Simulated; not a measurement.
ZrIr₃ (Cu3Au type), relaxed with r²SCAN (plane waves, PAW): a = b = c = 3.955 Å, α = β = γ = 90.00°.

ΔH_f (eV/atom): -0.80

Q: The same phase is relaxed and computed with PBE in the same code. What are the cell and these values now?

A: a = 3.977 Å, b = 3.977 Å, c = 3.977 Å, α = 90.00°, β = 90.00°, γ = 90.00°.

ΔH_f (eV/atom): -0.74

Standing as an ambient phase not checked: ZrIr3, Cu3Au type. All cells were relaxed under the symmetry of their starts (and spin orders); stability against distortions was not tested throughout. Rows with no word on spin ran without spin polarisation. Scalar-relativistic: spin–orbit coupling is off unless named, which matters more the heavier the elements.

Potentials: the later of the program's two PAW sets.

The program is a plane-wave DFT code.

Formation energies count from the lowest solids of the elements computed at the same level, not from gases.
